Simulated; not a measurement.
A relaxation computed with an electronic-structure code, from input to last step.

```yaml
crystal:
  lattice:
    - [4.2219911361, 0.0, 0.0]
    - [-2.110995568, 3.6563515784, 0.0]
    - [0.0, 0.0, 6.0314164145]
  atoms:
    - { symbol: Ca, position: [0.0, 0.0, 0.0] }
    - { symbol: Ca, position: [0.0, 0.0, 0.5] }
    - { symbol: Si, position: [0.3333333333, 0.6666666667, 0.25] }
    - { symbol: Si, position: [0.6666666667, 0.3333333333, 0.75] }
basis:
  ecutwfc: 420
kpoints:
  mp_grid: { grid: [6, 6, 4] }
hamiltonian:
  xc: pbe
scf:
  occupations: { method: gaussian, width: 0.1 }
  lower_state_search: "off"
output:
  forces: true
  stress: true
  eigenvalues: true
relax:
  adjacent_minimum: "off"
  f_tol: 0.04
  max_steps: 70
  cell: { stress_tol: 0.4 }
```

```bash
dft run input.yaml --threads 1 --pin off --max-ram 2560MiB --backend cpu --events-out ev --progress --plain --runs-dir out
```

Method: DFT PBE, scalar-relativistic, plane waves, PAW.

Of 15 frames 10 are shown, positions in Å and forces in eV/Å; the SCF threshold varies from step to step. Steps run on the plane waves of an earlier cell, with a Pulay correction in the pressure. The basis is chosen afresh for the last frame, the zero of the energies, and at times for earlier ones too; energy and pressure step there, also at an unchanged geometry. 

```xyz
4
Lattice="4.2220 0.0000 0.0000 -2.1110 3.6564 0.0000 0.0000 0.0000 6.0314" Properties=species:S:1:pos:R:3:forces:R:3 pbc="T T T" step=1 free_energy_over_end_meV_per_atom=535.59 pressure_GPa=10.24
Ca    0.0000    0.0000    0.0000    0.0000    0.0000    0.0000
Ca    0.0000    0.0000    3.0157    0.0000    0.0000    0.0000
Si    0.0000    2.4376    1.5079    0.0000    0.0000    0.0000
Si    2.1110    1.2188    4.5236    0.0000    0.0000    0.0000
4
Lattice="4.3891 0.0000 0.0000 -2.1946 3.8011 0.0000 0.0000 0.0000 6.6255" Properties=species:S:1:pos:R:3:forces:R:3 pbc="T T T" step=3 free_energy_over_end_meV_per_atom=367.24 pressure_GPa=1.65
Ca    0.0000    0.0000    0.0000    0.0000    0.0000    0.0000
Ca    0.0000    0.0000    3.3127    0.0000    0.0000    0.0000
Si    0.0000    2.5341    1.6564    0.0000    0.0000    0.0000
Si    2.1946    1.2670    4.9691    0.0000    0.0000    0.0000
4
Lattice="4.3689 0.0000 0.0000 -2.1845 3.7836 0.0000 0.0000 0.0000 6.9209" Properties=species:S:1:pos:R:3:forces:R:3 pbc="T T T" step=4 free_energy_over_end_meV_per_atom=342.40 pressure_GPa=0.49
Ca    0.0000    0.0000    0.0000    0.0000    0.0000    0.0000
Ca    0.0000    0.0000    3.4604    0.0000    0.0000    0.0000
Si    0.0000    2.5224    1.7302    0.0000    0.0000    0.0000
Si    2.1845    1.2612    5.1907    0.0000    0.0000    0.0000
4
Lattice="4.2135 0.0000 0.0000 -2.1068 3.6490 0.0000 0.0000 0.0000 7.5140" Properties=species:S:1:pos:R:3:forces:R:3 pbc="T T T" step=6 free_energy_over_end_meV_per_atom=258.08 pressure_GPa=-0.69
Ca    0.0000    0.0000    0.0000    0.0000    0.0000    0.0000
Ca    0.0000    0.0000    3.7570    0.0000    0.0000    0.0000
Si    0.0000    2.4327    1.8785    0.0000    0.0000    0.0000
Si    2.1068    1.2163    5.6355    0.0000    0.0000    0.0000
4
Lattice="4.1024 0.0000 0.0000 -2.0512 3.5528 0.0000 0.0000 0.0000 7.8145" Properties=species:S:1:pos:R:3:forces:R:3 pbc="T T T" step=7 free_energy_over_end_meV_per_atom=201.49 pressure_GPa=-1.11
Ca    0.0000    0.0000    0.0000    0.0000    0.0000    0.0000
Ca    0.0000    0.0000    3.9072    0.0000    0.0000    0.0000
Si    0.0000    2.3685    1.9536    0.0000    0.0000    0.0000
Si    2.0512    1.1843    5.8608    0.0000    0.0000    0.0000
4
Lattice="3.7580 0.0000 0.0000 -1.8790 3.2545 0.0000 0.0000 0.0000 8.4018" Properties=species:S:1:pos:R:3:forces:R:3 pbc="T T T" step=9 free_energy_over_end_meV_per_atom=87.02 pressure_GPa=0.05
Ca    0.0000    0.0000    0.0000    0.0000    0.0000    0.0000
Ca    0.0000    0.0000    4.2009    0.0000    0.0000    0.0000
Si    0.0000    2.1697    2.1005    0.0000    0.0000    0.0000
Si    1.8790    1.0848    6.3014    0.0000    0.0000    0.0000
4
Lattice="3.6290 0.0000 0.0000 -1.8145 3.1428 0.0000 0.0000 0.0000 8.6947" Properties=species:S:1:pos:R:3:forces:R:3 pbc="T T T" step=10 free_energy_over_end_meV_per_atom=77.73 pressure_GPa=-0.10
Ca    0.0000    0.0000    0.0000    0.0000    0.0000    0.0000
Ca    0.0000    0.0000    4.3474    0.0000    0.0000    0.0000
Si    0.0000    2.0952    2.1737    0.0000    0.0000    0.0000
Si    1.8145    1.0476    6.5210    0.0000    0.0000    0.0000
4
Lattice="3.6570 0.0000 0.0000 -1.8285 3.1670 0.0000 0.0000 0.0000 8.6227" Properties=species:S:1:pos:R:3:forces:R:3 pbc="T T T" step=12 free_energy_over_end_meV_per_atom=20.96 pressure_GPa=2.01
Ca    0.0000    0.0000    0.0000    0.0000    0.0000    0.0000
Ca    0.0000    0.0000    4.3113    0.0000    0.0000    0.0000
Si    0.0000    2.1114    2.1557    0.0000    0.0000    0.0000
Si    1.8285    1.0557    6.4670    0.0000    0.0000    0.0000
4
Lattice="3.6396 0.0000 0.0000 -1.8198 3.1520 0.0000 0.0000 0.0000 8.9137" Properties=species:S:1:pos:R:3:forces:R:3 pbc="T T T" step=13 free_energy_over_end_meV_per_atom=1.96 pressure_GPa=0.20
Ca    0.0000    0.0000    0.0000    0.0000    0.0000    0.0000
Ca    0.0000    0.0000    4.4569    0.0000    0.0000    0.0000
Si    0.0000    2.1013    2.2284    0.0000    0.0000    0.0000
Si    1.8198    1.0507    6.6853    0.0000    0.0000    0.0000
4
Lattice="3.6114 0.0000 0.0000 -1.8057 3.1276 0.0000 0.0000 0.0000 9.0283" Properties=species:S:1:pos:R:3:forces:R:3 pbc="T T T" step=15 free_energy_over_end_meV_per_atom=0.00 pressure_GPa=-0.05
Ca    0.0000    0.0000    0.0000    0.0000    0.0000    0.0000
Ca    0.0000    0.0000    4.5141    0.0000    0.0000    0.0000
Si    0.0000    2.0850    2.2571    0.0000    0.0000    0.0000
Si    1.8057    1.0425    6.7712    0.0000    0.0000    0.0000
```

The start puts this composition into another compound's structure type, which needn't suit it. At the end the space group is P6_3/mmc (tolerance 0.05 Å).

The run took 42 s on 1 thread of Intel(R) Xeon(R) Platinum 8259CL CPU @ 2.50GHz (Skylake/Cascade Lake) (shared host), peak memory 0.42 GiB.

The k mesh is coarse.